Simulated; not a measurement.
In PBE (plane waves, PAW), Ti$_{2}$N in the anti-rutile structure (P4_2/mnm) relaxes to a = 4.953 Å, c = 3.033 Å. N has 6 nearest neighbours from 2.08 Å (octahedral). Its formation energy from the elements is -1.31 eV/atom, with no fitted shifts.

Electronic character: metallic (no gap).

The bulk modulus is 202 GPa.

The workflow started from an entry of the Crystallography Open Database (COD), which files this formula under 2 space groups. Whether it is the stable phase at ambient conditions was not checked. The PBE relaxation kept the symmetry of its start; its stability against distortions is not shown here. No spin polarisation was allowed. The references are the lowest solids computed at this level, not always the standard phases (solids in place of the gases).

Potentials: the later of the program's two PAW sets.
